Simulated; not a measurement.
**CrB-type CmSi**

Method: PBE+U (U_eff = 4 eV on Cm 5f), scalar-relativistic; collinear spin; PAW, 420 eV, 8×8×8 k-mesh, Gaussian smearing of 0.05 eV; PAW files: the program's generated set soft_2.

```yaml
crystal:
  lattice:
    - [2.15567, -5.43604, 0.00000]
    - [2.15567, 5.43604, 0.00000]
    - [0.00000, 0.00000, 3.91395]
  atoms:
    - { symbol: Cm, position: [0.85588, 0.14412, 0.25000] }
    - { symbol: Cm, position: [0.14412, 0.85588, 0.75000] }
    - { symbol: Si, position: [0.57102, 0.42898, 0.25000] }
    - { symbol: Si, position: [0.42898, 0.57102, 0.75000] }
```

The structure was built from a prototype; whether the compound forms in it isn't claimed.

Magnetic state: ferromagnetic, site spin moments Cm 7.00 μB.

The cell is relaxed to zero pressure at this level.

Path: Γ–Y–C0 | Σ0–Γ–Z–A0 | E0–T–Y | Γ–S–R–Z–T, with Γ = (0.000, 0.000, 0.000), Y = (-0.500, 0.500, 0.000), C0 = (-0.289, 0.711, 0.000), Σ0 = (0.289, 0.289, 0.000), Z = (0.000, 0.000, 0.500), A0 = (0.289, 0.289, 0.500), E0 = (-0.289, 0.711, 0.500), T = (-0.500, 0.500, 0.500), S = (0.000, 0.500, 0.000), R = (0.000, 0.500, 0.500) in reciprocal vectors of the calculation's cell.

Problem. Is it a metal or an insulator, and if it has a gap, where are the band edges on this path?

Solution. A metal: bands cross the Fermi level.

Levels between -6 and 6 eV from the Fermi level at the path's named points:
```tsv
point	spin	below E_F (eV)	above E_F (eV)
Γ	up	-5.46 -5.44 -5.42 -5.40 -5.39 -5.36 -5.35 -5.34 -5.34 -5.28 -5.24 -5.24 -5.22 -5.10 -3.08 -2.27 -1.98 -1.79	0.01 0.87 1.41 2.23 2.59 2.62 2.93 2.99 3.33 4.33 4.74
Γ	down	-2.62 -2.19 -1.93 -1.16	0.78 0.89 1.62 1.85 2.11 2.20 2.25 2.26 2.55 2.55 2.60 2.73 2.91 2.97 3.00 3.38 3.59 3.67 3.79 4.17 4.32 4.42 4.48 5.17 5.86
Y	up	-5.51 -5.48 -5.46 -5.44 -5.43 -5.40 -5.31 -5.30 -5.26 -5.25 -5.24 -5.18 -5.14 -5.14 -2.45 -2.14 -1.98 -1.84 -1.04	1.39 1.51 1.76 2.31 2.35 2.87 3.33 3.82 4.18 4.33 4.81
Y	down	-2.18 -2.14 -1.97 -0.89 -0.87	0.86 1.82 1.86 1.97 2.10 2.30 2.37 2.66 2.73 2.82 2.84 2.84 2.87 3.02 3.06 3.24 3.65 3.88 4.06 4.26 4.77 5.21 5.23 5.83
C0 and Σ0	up	-5.50 -5.46 -5.46 -5.41 -5.36 -5.35 -5.35 -5.28 -5.23 -5.22 -5.20 -5.19 -5.12 -4.84 -4.76 -2.68 -2.57 -1.80	0.09 0.15 0.97 1.03 1.83 2.40 3.56 4.09 4.52 4.62
C0 and Σ0	down	-5.13 -4.38 -2.61 -2.28 -1.63	0.79 0.82 0.90 1.50 2.20 2.22 2.43 2.53 2.64 2.67 2.72 2.75 2.82 2.85 2.92 3.06 3.08 3.12 3.70 3.96 4.92 5.29 5.67
Z	up	-5.47 -5.47 -5.45 -5.45 -5.33 -5.33 -5.25 -5.25 -5.22 -5.22 -5.21 -5.21 -5.17 -5.17 -3.12 -3.12 -2.48 -2.48 -1.35 -1.35	2.71 2.71 3.53 3.53 4.72 4.72 4.99 4.99 5.43 5.43
Z	down	-2.99 -2.99 -2.04 -2.04 -0.43 -0.43	2.09 2.09 2.29 2.29 2.54 2.54 2.74 2.74 2.77 2.77 2.85 2.85 2.91 2.91 4.10 4.10 4.70 4.70
A0 and E0	up	-5.42 -5.42 -5.35 -5.35 -5.32 -5.32 -5.30 -5.30 -5.24 -5.24 -5.22 -5.22 -5.17 -5.17 -3.76 -3.76 -2.01 -2.01 -0.62 -0.62	2.36 2.36 3.35 3.35 5.06 5.06 5.17 5.17
A0 and E0	down	-3.41 -3.41 -1.62 -1.62	0.68 0.68 1.69 1.69 2.53 2.53 2.60 2.60 2.67 2.67 2.72 2.72 2.77 2.77 2.84 2.84 3.82 3.82 4.62 4.62
T	up	-5.57 -5.57 -5.39 -5.39 -5.37 -5.37 -5.32 -5.32 -5.26 -5.26 -5.19 -5.19 -5.19 -5.19 -3.94 -3.94 -1.71 -1.71 -0.44 -0.44	1.06 1.06 1.52 1.52 4.72 4.72 5.41 5.41
T	down	-3.70 -3.70 -1.62 -1.62	0.17 0.17 1.38 1.38 1.65 1.65 2.45 2.45 2.77 2.77 2.86 2.86 2.86 2.86 2.95 2.95 3.31 3.31 3.70 3.70
S	up	-5.52 -5.44 -5.42 -5.42 -5.38 -5.36 -5.35 -5.28 -5.26 -5.24 -5.22 -5.17 -5.16 -5.15 -3.88 -3.41 -2.61 -1.77 -0.21	0.24 1.10 2.07 2.12 2.80 3.08 3.23 3.71
S	down	-5.26 -4.11 -2.68 -2.60 -1.63	0.63 0.86 1.30 1.88 2.28 2.31 2.38 2.53 2.62 2.69 2.73 2.74 2.77 2.92 2.92 2.97 3.02 3.27 3.81 4.21 4.44 4.78 5.08
R	up	-5.41 -5.41 -5.35 -5.35 -5.31 -5.31 -5.29 -5.29 -5.24 -5.24 -5.22 -5.22 -5.20 -5.20 -3.38 -3.38 -2.32 -2.32 -0.64 -0.64	2.74 2.74 3.34 3.34 4.90 4.90 5.11 5.11 5.96 5.96
R	down	-3.08 -3.08 -1.89 -1.89	0.65 0.65 2.11 2.11 2.39 2.39 2.54 2.54 2.68 2.68 2.72 2.72 2.76 2.76 2.83 2.83 4.03 4.03 4.51 4.51
```

Spin–orbit coupling, which matters for such heavy elements, is left out. The run wasn't fully tested for a lower electronic state. Site moments are of spin, integrated over atomic spheres.

Run time: the run behind this (4 atoms in its input, 3 SCF iterations) needed 4.1 min on 2 threads (processor not recorded). The command was `dft run input.yaml --threads 2 --pin off --max-ram 2662MiB --backend cpu --events-out ev --progress --plain --runs-dir out`. The program was a development build.
